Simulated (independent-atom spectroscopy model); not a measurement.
# YScO₃: photoelectron survey

Material: YScO₃, density 4.794 g/cm³ (from a DFT-relaxed cell). Simulated without chemical shifts from Dirac-Slater cross sections, dipole angular factors and TPP-2M paths; analyser transmission is flat. The TPP-2M gap parameter is set to 0, which shortens the paths if the solid is an insulator. At this photon energy non-dipole terms are ignored and TPP-2M is extrapolated. Listed are full shells bound by more than 14 eV, with kinetic energy above 150 eV and area above 1 % of the strongest (a doublet is listed only if both partners pass the cuts on binding and kinetic energy, and then whole if its stronger partner passes 1 %); Auger lines and the 2s levels of N, O and F are left out, and shallow levels are bands in real solids.

Input settings:

```yaml
task: "xps"
elements: ["Y", "Sc", "O"]
counts: [1, 1, 3]
density: 4.794   # g/cm^3
photon_energy: 9251.7   # eV
source_analyser_angle: 90   # deg
valence_electrons: 24
tpp_gap_parameter: 0.0   # eV
```

Conditions: photon energy 9251.7 eV, 90° between source and analyser.

| binding energy (eV) | assignment | relative intensity |
| --- | --- | --- |
| 23.1 | Y 4p3/2 | 1.3 |
| 24.4 | Y 4p1/2 | 0.73 |
| 43.8 | Y 4s | 2.3 |
| 51.1 | Sc 3s | 1.6 |
| 298.8 | Y 3p3/2 | 10.0 |
| 310.6 | Y 3p1/2 | 5.6 |
| 392.0 | Y 3s | 14.7 |
| 398.7 | Sc 2p3/2 | 2.2 |
| 403.6 | Sc 2p1/2 | 1.2 |
| 498.0 | Sc 2s | 11.8 |
| 532.0 | O 1s | 10.7 |
| 2080.0 | Y 2p3/2 | 56.8 |
| 2156.0 | Y 2p1/2 | 31.8 |
| 2373.0 | Y 2s | 69.2 |
| 4492.0 | Sc 1s | 100.0 |
